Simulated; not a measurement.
SrClF:
```xyz
6
Lattice="4.1665 0.0000 0.0000 0.0000 4.1665 0.0000 0.0000 0.0000 7.0553" Properties=species:S:1:pos:R:3 pbc="T T T"
Sr     2.0832     0.0000     1.4123
Sr     0.0000     2.0832     5.6430
F      0.0000     0.0000     0.0000
F      2.0832     2.0832     0.0000
Cl     2.0832     0.0000     4.5420
Cl     0.0000     2.0832     2.5132
```

Relaxed with PBE. Special points in fractions of this cell's reciprocal vectors: Γ (0.000, 0.000, 0.000); X (0.000, 0.500, 0.000); M (0.500, 0.500, 0.000); Z (0.000, 0.000, 0.500); R (0.000, 0.500, 0.500); A (0.500, 0.500, 0.500).

Question: List the band energies nearest the valence-band maximum at these points for plane-wave PAW PBE.

Answer: In eV from the valence-band maximum; about four levels below and three above (degenerate sets whole), none deeper than 8.9 eV; points with the same levels are listed once.

```
k                          below                above
-  -----------------------------  -------------------
Γ    -0.87 -0.87 -0.02 0.00 0.00       5.95 5.99 7.34
X        -0.58 -0.58 -0.27 -0.27  7.06 7.06 7.79 7.79
M        -0.65 -0.65 -0.32 -0.32  7.74 7.74 8.18 8.18
Z  -0.76 -0.76 -0.56 -0.05 -0.05       6.65 6.73 7.08
R        -0.55 -0.55 -0.14 -0.14  7.19 7.19 8.21 8.21
A        -0.53 -0.53 -0.41 -0.41  8.25 8.25 8.42 8.42
```

Space group P4/nmm. The workflow started from an entry of the Crystallography Open Database (COD). Whether it is the stable phase at ambient conditions was not checked. The PBE relaxation kept the symmetry of its start; its stability against distortions is not shown here. Scalar-relativistic: spin–orbit coupling is off unless named, which matters more the heavier the elements.

Potentials: the later of the program's two PAW sets.
